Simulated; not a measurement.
A surface is cut from this relaxed crystal of AcAs:

```
Ac As
1.0
     0.00000    3.52591    3.52591
     3.52591    0.00000    3.52591
     3.52591    3.52591    0.00000
Ac As
1 1
Direct
  0.00000 0.00000 0.00000
  0.25000 0.25000 0.25000
```

Miller indices refer to the conventional cell of F-43m (No. 216), a = 7.052 Å, b = 7.052 Å, c = 7.052 Å, α = 90.00°, β = 90.00°, γ = 90.00°. The bulk's gap is 1.09 eV.

The (111) slab of 6 planes, 9.2 Å thick with 15 Å of vacuum as cut; outer planes As (top) and Ac (bottom).

Level of theory: DFT PBE, scalar-relativistic, plane waves, PAW. Settings: cutoff 600 eV, Γ-centred mesh 6×6×1 on the computed 6-atom cell, Gaussian smearing of 0.05 eV; no spin polarisation. A dipole correction removes the field between periodic images along c.

The bulk is an insulator but this unreconstructed slab is metallic: the cut is polar, off stoichiometry or leaves dangling bonds, and a real surface would compensate by reconstruction, vacancies or adsorbates. The slab's inner planes relax by over 3 % too, so it holds no bulk-like region.

Results for the relaxed slab:

- Surface energy (mean of both faces): 0.81 J/m²
- Gap of the slab on the mesh: none (metal or semimetal)
- Work function: 5.10 eV (top), 2.69 eV (bottom)
- Dipole of the slab along +c, per cell: -0.29 e·Å

Relaxation lowers the energy by 0.054 J/m² a face; the largest move is 0.273 Å.

| plane (bottom to top) | atoms | spacing to next, bulk (Å) | relaxed (Å) | change (%) |
| --- | --- | --- | --- | --- |
| 1 | Ac | 1.018 | 0.778 | -23.5 |
| 2 | As | 3.054 | 3.182 | +4.2 |
| 3 | Ac | 1.018 | 0.817 | -19.8 |
| 4 | As | 3.054 | 3.136 | +2.7 |
| 5 | Ac | 1.018 | 0.742 | -27.1 |
| 6 | As |  |  |  |

A polar slab this thin has no middle like the bulk, so its surface energy and work functions can be far off.

Spin-orbit coupling is left out, which matters for the bands of heavy elements. Empty f levels come out too low without a Hubbard U and can form the conduction band's edge or flat bands above it. The zincblende structure is a prototype's; whether AcAs takes it wasn't checked. The electron density reaches far into the vacuum, where a semilocal potential decays too fast, so work functions are less certain.

γ = (E_slab − N·E_bulk)/2A = 2.174 eV / (2 × 21.53 Å²) = 50.5 meV/Å² = 0.81 J/m², with N = 6 atoms. The cut crosses 1 bond a cell (neighbours within 10 % of the shortest distances), so each costs 2.17 eV on this count. The top two spacings change in opposite senses (-27.1 and +2.7 %). The faces differ by 2.40 eV because the slab carries a dipole: a dipole layer of p per area A shifts the vacuum level by e·p/(ε0·A) = 180.95 V·Å × 0.2856 e·Å / 21.53 Å² = 2.40 eV.

Wall times, where recorded: PBE single point (3 runs, 2 to 6 atoms), 5.3 to 62 s each; PBE relaxation (6 atoms), 2.4 min. They ran on 2 threads of Arm Neoverse V1. Launch command: `dft run input.yaml --threads 2 --pin off --max-ram 4096MiB --backend cpu --events-out ev --progress --plain --runs-dir out`. This isn't a like-for-like benchmark. The hosts were shared, so the times are rough. The program was a development build.
